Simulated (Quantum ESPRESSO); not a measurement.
# SiO2: field gradients at the nuclei

```yaml
crystal:
  lattice:
    - [5.06052, 0.00000, 0.00000]
    - [-2.53026, 4.38254, 0.00000]
    - [0.00000, 0.00000, 5.54135]
  atoms:
    - { symbol: Si, position: [0.00000, 0.50000, 0.33333] }
    - { symbol: Si, position: [0.50000, 0.00000, 0.00000] }
    - { symbol: Si, position: [0.50000, 0.50000, 0.66667] }
    - { symbol: O, position: [0.58279, 0.79140, 0.83333] }
    - { symbol: O, position: [0.79140, 0.58279, 0.50000] }
    - { symbol: O, position: [0.20860, 0.79139, 0.16667] }
    - { symbol: O, position: [0.41721, 0.20860, 0.83333] }
    - { symbol: O, position: [0.20860, 0.41721, 0.50000] }
    - { symbol: O, position: [0.79140, 0.20861, 0.16667] }
```
Geometry: a computed entry of the Materials Project; it was not checked against measured cells. It is SiO2 in P6₄22; whether this form has been observed was not checked. Stability against distortions was not tested. Forces on the atoms reach 0.14 eV/Å at this level.

Computed: field gradients by the PAW reconstruction of the field gradient on a scalar-relativistic PBE ground state (a modified build of Quantum ESPRESSO, JTH datasets), 22.5 Ha, k-mesh 5×5×4 through Γ.

```tsv
site	site symmetry	Vzz (10²¹ V/m²)	η_Q	∣C_Q∣ (MHz)
Si (atoms 1, 2, 3)	222	0.87	0.60	–
O (atoms 4, 5, 6, 7, 8, 9)	2	9.42	0.07	5.83 (¹⁷O)
```

Quadrupole moments taken as inputs (sizes, barn, from the tables of PySCF and pymatgen): ¹⁷O 0.0256.

Principal values are ordered |Vxx| ≤ |Vyy| ≤ |Vzz|, η = (Vxx − Vyy)/Vzz, and C_Q = eQVzz/h is given by its size. Cores are frozen. Against all-electron runs on small test molecules, this scheme's |Vzz| missed by −6 % on Si, −2 to +6 % on O.
